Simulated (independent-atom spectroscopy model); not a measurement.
YbIn₂Ni: photoelectron survey

Material: YbIn₂Ni, density 9.086 g/cm³ (from a cell in the Crystallography Open Database). Peak areas are calculated for a homogeneous solid (computed cross sections, dipole angular factors, TPP-2M paths, tabulated binding energies of the elements, no chemical shifts). The TPP-2M gap parameter is set to 0, which shortens the paths if the solid is an insulator. At this photon energy non-dipole terms are ignored and TPP-2M is extrapolated. Listed are full shells bound by more than 14 eV, with kinetic energy above 150 eV and area above 1 % of the strongest (a doublet is listed only if both partners pass the cuts on binding and kinetic energy, and then whole if its stronger partner passes 1 %); Auger lines and the 2s levels of N, O and F are left out, and shallow levels are bands in real solids.

Conditions: photon energy 5414.7 eV, 90° between source and analyser.

| binding energy (eV) | assignment | relative intensity |
| --- | --- | --- |
| 16.9 | In 4d5/2 | 1.4 |
| 17.7 | In 4d3/2 | 1.0 |
| 24.1 | Yb 5p3/2 | 1.7 |
| 30.3 | Yb 5p1/2 | 0.99 |
| 52.0 | Yb 5s | 1.2 |
| 66.2 | Ni 3p3/2 | 1.2 |
| 68.0 | Ni 3p1/2 | 0.63 |
| 73.5 | In 4p | 9.5 |
| 110.8 | Ni 3s | 2.2 |
| 122.9 | In 4s | 4.8 |
| 182.4 | Yb 4d5/2 | 9.3 |
| 191.2 | Yb 4d3/2 | 7.0 |
| 339.7 | Yb 4p3/2 | 13.3 |
| 388.7 | Yb 4p1/2 | 7.2 |
| 443.9 | In 3d5/2 | 11.1 |
| 451.4 | In 3d3/2 | 8.0 |
| 480.5 | Yb 4s | 6.6 |
| 665.3 | In 3p3/2 | 32.6 |
| 703.2 | In 3p1/2 | 17.8 |
| 827.2 | In 3s | 20.8 |
| 852.7 | Ni 2p3/2 | 8.4 |
| 870.0 | Ni 2p1/2 | 4.5 |
| 1008.6 | Ni 2s | 12.7 |
| 1528.0 | Yb 3d5/2 | 41.9 |
| 1576.0 | Yb 3d3/2 | 30.8 |
| 1950.0 | Yb 3p3/2 | 44.3 |
| 2173.0 | Yb 3p1/2 | 22.1 |
| 2398.0 | Yb 3s | 16.6 |
| 3730.0 | In 2p3/2 | 100.0 |
| 3938.0 | In 2p1/2 | 49.8 |
| 4238.0 | In 2s | 32.7 |
